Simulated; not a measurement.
### Question
CoPtO2 in space group R-3m (No. 166; Co on 3b, Pt on 3a, O on 6c) is relaxed with the unnamed program at the PBEsol level (PAW). What lattice parameters of the conventional cell result?

### Answer
a = 2.809 Å, c = 17.712 Å.

### Question
Give the free coordinates with the occupied sites.

### Answer
In one choice of origin and axes:

```json
[
 {"atom": "Co", "site": "3b", "symmetry": "-3m", "x": "0.0000", "y": "0.0000", "z": "0.5000"},
 {"atom": "Pt", "site": "3a", "symmetry": "-3m", "x": "0.0000", "y": "0.0000", "z": "0.0000"},
 {"atom": "O", "site": "6c", "symmetry": "3m", "x": "0.0000", "y": "0.0000", "z": "0.1122"}
]
```

### Question
Is it a metal or does it have a gap at this level?

### Answer
No gap at this level.

The PBEsol relaxation kept the symmetry of its start; of distortions, only those at the zone centre were tested. No spin polarisation was allowed. No Hubbard U is applied. Without spin polarisation and U, an open-shell compound can come out a false metal. Scalar-relativistic: spin–orbit coupling is off unless named, which matters more the heavier the elements.

Potentials: the later of the program's two PAW sets.
